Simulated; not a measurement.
Polymorphs of Al, each relaxed with r²SCAN (plane waves, PAW):

A: bcc (W type) (Im-3m), a = b = c = 3.187 Å, α = β = γ = 90.00°

B: simple cubic (Pm-3m), a = 2.7071 Å, b = 2.7071 Å, c = 2.7071 Å, α = 90.00°, β = 90.00°, γ = 90.00°

C: cubic Laves (MgCu₂ type, Al on every site) (Fd-3m), a = b = c = 7.3747 Å, α = β = γ = 90.00°

D: fcc (Cu type) (Fm-3m), a = 3.9907 Å, b = 3.9907 Å, c = 3.9907 Å, α = 90.00°, β = 90.00°, γ = 90.00°

**Question.** Rank these by energy per atom at 0 K (lowest first), as r²SCAN gives it.

**Answer.** D (+0 meV/atom), A (+110 meV/atom), C (+180 meV/atom), B (+451 meV/atom)

Typed or built starts, not in the databases checked: B; C. Not the usual ambient phase: A; B; C. Unstable at this level: A; B. All cells were relaxed under the symmetry of their starts (and spin orders); stability against distortions was not tested throughout.

Energies hold the estimated change up to a 700 eV cutoff; steps of a few meV lie near the error of the meshes.

Potentials: the earlier of the program's two PAW sets.
